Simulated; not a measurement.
Values for one crystal, relaxed and computed with DFT-PBEsol with PAW potentials; other levels are named.

```yaml
volume_per_atom: 13.07 Å³
band_gap: 2.17 eV (indirect)
Pressure derivative B′: 3.5
Electronic dielectric constant ε∞ (DFPT): 8.33 (xx = yy), 7.90 (zz)
Gap with spin–orbit coupling: 2.16 eV
Formation energy from the elements (no fitted shifts): -0.51 eV/atom
Highest zone-centre frequency (without LO–TO term): 609 cm^-1
```

Question: Which compound is it?
A. SiC, 6H polytype
B. ScGeCN, P3m1 (Sc on 1b, Ge on 1c, C on 1b, N on 1c)
C. HfGeO3, P4mm (Hf on 1b, Ge on 1a, O on 2c, O on 1b)
D. NbCuN2, R-3m (Nb on 3b, Cu on 3a, N on 6c)

Answer: B, ScGeCN, P3m1 (Sc on 1b, Ge on 1c, C on 1b, N on 1c)

The start of the workflow was typed in or built on a structure type; neither database checked (COD, Materials Project) lists it. Its standing as an ambient phase is unchecked. The PBEsol relaxation kept the symmetry of its start; its stability against distortions is not shown here. The run is not spin-polarised. The references are the lowest solids computed at this level, not always the standard phases (solids in place of the gases). Scalar-relativistic: spin–orbit coupling is off unless named, which matters more the heavier the elements.

Potentials: the earlier of the program's two PAW sets. The files were generated under PBE; for other functionals the program regenerates the frozen cores, and for LDA and PBEsol the local potential too.
